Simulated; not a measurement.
**YBiH4 with hamiltonian.xc, scf.occupations.width, scf.occupations.method, scf.algorithm changed**

Level of theory: PBE, no spin polarisation, scalar-relativistic; plane waves to 420 eV (PAW set soft_2), k-mesh 8×8×6. These are the settings of the reference run.

Cell:

```
Bi H Y
1.0
     3.72732    0.00000    0.00000
     0.00000    3.72732    0.00000
     0.00000    0.00000    5.59750
Bi H Y
1 4 1
Direct
  0.00000 0.00000 0.00000
  0.50000 0.00000 0.71141
  0.00000 0.50000 0.28859
  0.50000 0.00000 0.28859
  0.00000 0.50000 0.71141
  0.50000 0.50000 0.50000
```

The reference run of this cell is solved again as a single point with these keys changed:

| key | reference run | changed run |
| --- | --- | --- |
| hamiltonian.xc | pbe | lda |
| scf.occupations.width | 0.05 | not typed |
| scf.occupations.method | gaussian | tetrahedron_uncorrected |
| scf.algorithm | not typed | density_mixing |

Problem. How does the changed run end?

Solution. 

| quantity | reference run | changed run |
| --- | --- | --- |
| pressure (GPa) | -0.1 | -3.9 |
| largest force (eV/Å) | 0.01 | 0.06 |
| gap on the mesh (eV) | 0.00 | 0.00 |

The Hamiltonian isn't the same, so energies aren't compared. It took 7 iterations from the trained starting density.

Caveats: a single point, atoms not relaxed again.

Of two timed runs behind this (inputs of 6 atoms), the shorter took 0.84 s of wall time and the longer 3.6 s, on 8 threads of Arm Neoverse V2. Among them: PBE cell relaxation, 3.6 s. Launch command: `dft run input.yaml --threads 8 --pin off --max-ram 14336MiB --backend cpu --events-out ev --progress --plain --runs-dir out`. The hosts were shared, and the program was a development build.
